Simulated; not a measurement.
HgS (wurtzite, space group No. 186) under volume change, the unnamed program at the HSE06 level (PAW), shape and atoms relaxed at each volume.

| V (Å³/atom) | E − E(relaxed) (meV/atom) | P (GPa) | gap on the k-mesh (eV) |
|---|---|---|---|
| 23.642 | 46.5 | 6.96 | 0.60 |
| 24.422 | 19.5 | 4.23 | 0.55 |
| 25.201 | 4.6 | 1.94 | 0.50 |
| 25.981 | 0.0 | 0.00 | 0.44 |
| 26.760 | 4.0 | -1.63 | 0.39 |
| 27.540 | 15.3 | -2.99 | 0.34 |
| 28.319 | 32.7 | -4.14 | 0.28 |

Q: What does a third-order Birch–Murnaghan fit give for V₀, B₀ and B′?

A: V₀ = 25.98 Å³/atom, B₀ = 59.0 GPa, B′ = 4.7.

Q: How does the gap respond to pressure near equilibrium?

A: dE_g/d ln V ≈ -1.8 eV, so dE_g/dP = −(dE_g/d ln V)/B₀ ≈ 30 meV/GPa (for the gap sampled on this mesh).

Space group P6_3mc (wurtzite). The cell is a constructed one: a structure type filled with these elements; the Crystallography Open Database copy checked does not list it. COD files the formula under space group No. 152, 154, 166, 216. Whether it is the stable phase at ambient conditions was not checked. The cell was relaxed with HSE06 under the symmetry of its start; its stability against distortions is not shown here. Scalar-relativistic: spin–orbit coupling is off unless named, which matters more the heavier the elements.

Potentials: the later of the program's two PAW sets.
